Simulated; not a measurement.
This input for EuMn (CsCl-type structure) was spoiled on purpose:

```yaml
crystal:
  lattice:
    - [3.7595588182, 0.0, 0.0]
    - [0.0, 3.7595588182, 0.0]
    - [0.0, 0.0, 3.7595588182]
  atoms:
    - { symbol: Eu, position: [0.0, 0.0, 0.0], spin: 7.0 }
    - { symbol: Mn, position: [0.5, 0.5, 0.5], spin: -3.5 }
basis:
  ecutwfc: 420
  ecutrho_ratio: 4
kpoints:
  mp_grid: { grid: [8, 8, 8] }
hamiltonian:
  xc: pbe
  hubbard: { sites: [{ species: Eu, l: f, u_eff: 6.0 }] }
scf:
  occupations: { method: gaussian, width: 0.05 }
  NELM: 60
  max_iter: 75
output:
  forces: true
  stress: true
magnetization:
  spin_polarized: true
```

Launched as:
```sh
dft run input.yaml --threads 2 --pin off --max-ram 2662MiB --backend cpu --events-out ev --progress --plain --runs-dir out
```

**Question.** What is wrong with it?

**Answer.** A keyword of another program. Against the sound input: scf.NELM: 60 (the cap on iterations is only a precaution).

What the program printed:

```
Error: YAML parse error: error: line 19 column 3: unknown field `NELM`, expected one of max_iter, algorithm, n_extra_bands, self_checks, convergence, lower_state_search, omitted_lower_state_checks, lower_solution_reach, mixing, occupations, eigensolver, initial_density, exx
  --> <input>:19:3
   |
```

The input was refused before any iteration. Cost: 0.02 s on 2 threads of Arm Neoverse V2, on a shared host, peak memory 0.023 GiB. The run before the change (PBE+U (U_eff = 6 eV on Eu 4f), 420 eV, 8×8×8 mesh) gave:

| run | P (GPa) | gap on the mesh (eV) | cell moment (μB) | largest force component (eV/Å) |
| --- | --- | --- | --- | --- |
| sound | 0.0 | metal | 3.56 | 0.000 |

The two runs also differ in their start: the sound one had the moments 7.77, -4.35 μB typed, and went on from the state of an earlier run.

This is a trial structure made by placing the elements on a prototype's sites, so it needn't be the stable form.

Of that run: With a Hubbard U or exact exchange the result depends on the state in which the open shell ends, and a lower one can't be excluded.
